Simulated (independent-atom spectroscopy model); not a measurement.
X-ray reflectivity of CdTe / SrTiO₃

Model calculation of the specular X-ray reflectivity by Parratt recursion with Névot-Croce roughness and Henke factors; no beam divergence or background; θ is the grazing angle of incidence, not 2θ. Photon energy 10000 eV; layers from the top.

```csv
layer,density (g/cm³),thickness (nm),roughness of its top (nm)
CdTe,5,32.8,0.88
SrTiO₃,5.12,substrate,0.48
```

```tsv
θ (°)	log₁₀ R
0.07	-0.02
0.09	-0.03
0.11	-0.04
0.13	-0.05
0.15	-0.06
0.17	-0.07
0.19	-0.09
0.21	-0.13
0.23	-0.22
0.25	-0.64
0.27	-0.90
0.29	-1.27
0.31	-1.29
0.33	-1.50
0.35	-1.81
0.37	-1.90
0.39	-1.90
0.41	-2.05
0.43	-2.31
0.45	-2.44
0.47	-2.41
0.49	-2.45
0.51	-2.64
0.53	-2.87
0.55	-2.92
0.57	-2.87
0.59	-2.92
0.61	-3.11
0.63	-3.34
0.65	-3.37
0.67	-3.29
0.69	-3.33
0.71	-3.53
0.73	-3.78
0.75	-3.81
0.77	-3.70
0.79	-3.72
0.81	-3.90
0.83	-4.18
0.85	-4.25
0.87	-4.11
0.89	-4.09
0.91	-4.24
0.93	-4.55
0.95	-4.71
0.97	-4.54
0.99	-4.46
1.01	-4.57
1.03	-4.88
1.05	-5.18
```

The reflectivity stays below one half from 0.25° on. Away from its ends the grid shows 6 minima deeper than 0.02 in log₁₀ R, and log₁₀ R is -5.2 at 1.05°.
